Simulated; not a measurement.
Q: Ru (fcc (Cu type), Fm-3m) is relaxed with DFT-r²SCAN+D4 with PAW potentials. What lattice parameters of the conventional cell result?

A: a = 3.778 Å.

The workflow started from an entry of the Crystallography Open Database (COD), which files this formula under 2 space groups. It is not the phase usual at ambient conditions (space group No. 194). Symmetry was held in the r²SCAN+D4 relaxation; its stability against distortions is not shown here. No spin polarisation was allowed. The pairwise dispersion correction was not fitted to metals.

Potentials: the later of the program's two PAW sets.
